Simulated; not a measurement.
A generated cell, in the space group of a known form (sites not compared), of ZrSiTe: P4/nmm, origin choice 1 (No. 129), tP6; a = 3.694 Å, b = 3.694 Å, c = 9.155 Å, α = 90.00°, β = 90.00°, γ = 90.00°; Zr 2c (0.500, 0.000, 0.230); Si 2a (0.000, 0.000, 0.000); Te 2c (0.000, 0.500, 0.366). All values below come from PBEsol (plane waves to 420 eV, PAW, scalar-relativistic). Element references, the lowest calculated here: Zr (P6/mmm, not the ambient form), Te (P3₁21), Si (Fd-3m).

Total energies (eV/atom, σ → 0; comparable only within this code, potentials and settings):

```csv
phase,E (eV/atom)
ZrSiTe (P4/nmm),-3884.764
Zr (P6/mmm),-4128.645
Te (P3₁21),-6901.513
Si (Fd-3m),-621.492
ZrSi (Cmcm),-2376.092
```

Problem. What is the formation energy of this P4/nmm form of ZrSiTe from the elements?

Solution. E_f = -3884.764 − [1 × (-4128.645) + 1 × (-621.492) + 1 × (-6901.513)] / 3 = -0.88 eV/atom (-2.6 eV per formula unit).

A lower structure of this composition may exist. A known form of ZrSiTe has the same space group; whether the sites agree was not checked.

Static energies, no anion corrections, no zero-point energy. Values are rounded to 0.01 eV/atom. Not shown to be the ambient phase of their composition (a lower form may be missing, and a cell relaxed within its start's symmetry can be a saddle point): ZrSiTe (P4/nmm). Spin-orbit coupling is missing from these energies, which matters for elements this heavy. The compounds carry no spin polarisation.
